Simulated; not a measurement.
FeClO:
```
CELL_PARAMETERS angstrom
      3.28402     0.00000     0.00000
      0.00000     3.75844     0.00000
      0.00000     0.00000     8.00138
ATOMIC_POSITIONS crystal
  Fe 0.50000 0.00000 0.11692
  Fe 0.00000 0.50000 0.88308
  Cl 0.00000 0.00000 0.32996
  Cl 0.50000 0.50000 0.67004
  O  0.00000 0.00000 0.95378
  O  0.50000 0.50000 0.04622
```
The run is spin-polarised; directions of the spins, atom by atom: ↓ ↑ 0 0 0 0.

Relaxed with r²SCAN+D4. Special points in fractions of this cell's reciprocal vectors: Γ (0.000, 0.000, 0.000); X (0.500, 0.000, 0.000); S (0.500, 0.500, 0.000); Y (0.000, 0.500, 0.000); Z (0.000, 0.000, 0.500); U (0.500, 0.000, 0.500); R (0.500, 0.500, 0.500); T (0.000, 0.500, 0.500).

**Question.** List the band energies nearest the valence-band maximum at these points for r²SCAN+D4 (plane waves, PAW).

**Answer.** In eV from the valence-band maximum; about four levels below and three above (degenerate sets whole), none deeper than 8.9 eV; points with the same levels are listed once.

```csv
k,below,above
Γ ↑,-1.57 -1.39 -1.29 -0.60,0.84 0.86 1.96
X ↑,-1.87 -1.60 -1.57 -1.30,1.12 1.14 1.57
S ↑,-2.55 -2.50 -1.17 0.00,1.01 1.19 1.55
Y ↑,-2.33 -1.89 -0.79 -0.60,0.67 1.32 1.74
Z ↑,-1.69 -1.68 -1.37 -0.57,0.84 0.87 1.96
U ↑,-1.79 -1.61 -1.57 -1.28,1.12 1.13 1.57
R ↑,-2.48 -2.41 -1.26 -0.07,1.05 1.19 1.54
T ↑,-1.91 -1.89 -0.80 -0.74,0.67 1.27 1.75
```

Space group Pmmn. The workflow started from a Materials Project entry (that database holds measured and hypothetical structures alike); the Crystallography Open Database files this formula in space group No. 59, but the cells were not matched. Its standing as an ambient phase is unchecked. The r²SCAN+D4 relaxation kept the symmetry of its start, as lowered by the spin order; its stability against distortions is not shown here. The final state is antiferromagnetic, chosen from 4 collinear starts compared on coarse meshes (ties went to the first, and starts can fall back to one state), not a proven ground state. Other orbital occupations within this spin state were not tried. No Hubbard U is applied. Point labels and valley counts follow the cell and symmetry of the run, lower than the named group.

Potentials: the later of the program's two PAW sets.
